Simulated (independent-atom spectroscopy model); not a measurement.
# Photoelectron survey of Mn₆RhPt

Material: Mn₆RhPt, density 9.156 g/cm³ (from a DFT-relaxed cell). Simulated without chemical shifts from Dirac-Slater cross sections, dipole angular factors and TPP-2M paths; analyser transmission is flat. The TPP-2M gap parameter is set to 0, which shortens the paths if the solid is an insulator. Listed are full shells bound by more than 14 eV, with kinetic energy above 150 eV and area above 1 % of the strongest (a doublet is listed only if both partners pass the cuts on binding and kinetic energy, and then whole if its stronger partner passes 1 %); Auger lines and the 2s levels of N, O and F are left out, and shallow levels are bands in real solids.

Conditions: photon energy 1486.7 eV, 54.7° between source and analyser.

| binding energy (eV) | assignment | relative intensity |
| --- | --- | --- |
| 47.2 | Mn 3p | 23.5 |
| 47.3 | Rh 4p3/2 | 3.2 |
| 50.5 | Rh 4p1/2 | 1.7 |
| 51.7 | Pt 5p3/2 | 2.9 |
| 65.3 | Pt 5p1/2 | 1.2 |
| 71.2 | Pt 4f7/2 | 23.5 |
| 74.5 | Pt 4f5/2 | 18.5 |
| 81.4 | Rh 4s | 1.5 |
| 82.3 | Mn 3s | 11.0 |
| 101.7 | Pt 5s | 1.2 |
| 307.2 | Rh 3d5/2 | 19.6 |
| 311.9 | Rh 3d3/2 | 13.5 |
| 314.6 | Pt 4d5/2 | 27.0 |
| 331.6 | Pt 4d3/2 | 18.4 |
| 496.5 | Rh 3p3/2 | 15.2 |
| 519.4 | Pt 4p3/2 | 12.0 |
| 521.3 | Rh 3p1/2 | 7.5 |
| 609.1 | Pt 4p1/2 | 4.2 |
| 628.1 | Rh 3s | 5.2 |
| 638.7 | Mn 2p3/2 | 100.0 |
| 649.9 | Mn 2p1/2 | 51.3 |
| 725.4 | Pt 4s | 3.4 |
| 769.1 | Mn 2s | 42.6 |
